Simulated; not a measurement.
**How far is this SiNi3 from the hull?**

Level of theory: DFT PBE, scalar-relativistic, plane waves, PAW. All cells share a 420 eV cutoff and Γ-centred k meshes spaced at most about 0.3 Å⁻¹ (about 0.25 or finer for metals, 2π included). No spin polarisation.

The zero of energy is the elements' standard structures at the same level; no fitted shifts are applied.

These are static total energies at zero pressure.

The competitors are the elements and 6 reference phases of this chemical system (from databases or known types: Si2Ni, Si2Ni3, Si3Ni, SiNi, SiNi2, SiNi3), relaxed at the same level; some compounds that the Crystallography Open Database lists (Si12Ni31) aren't among them, so the margin is a lower bound.

The candidate was reached from: random cell.

```
CELL_PARAMETERS angstrom
2.37105 1.36893 3.63038
-2.37105 1.36893 3.63038
0.00000 -2.73786 3.63038
ATOMIC_POSITIONS crystal
Si 0.00000 0.00000 0.00000
Ni 0.00000 0.00000 0.50000
Ni 0.50000 0.00000 0.00000
Ni 0.00000 0.50000 0.00000
```

Question: Is it stable, and against what?

Answer: Not the lowest form: another structure of the same formula lies lower. Its formation energy is 0.533 eV/atom. The lowest competing phase at this composition is this:

```json
{"phase": "SiNi3", "space group": "Pm-3m (No. 221)", "source": "COD", "share of atoms": "1.0000", "ΔE_f (eV/atom)": "-0.457"}
```

The candidate lies 0.99 eV/atom above this phase. Its margin to the true hull is at least that. The candidate matches no cell in the subsets of the Crystallography Open Database and the Materials Project at hand. The margin is far too high for a likely synthesis.
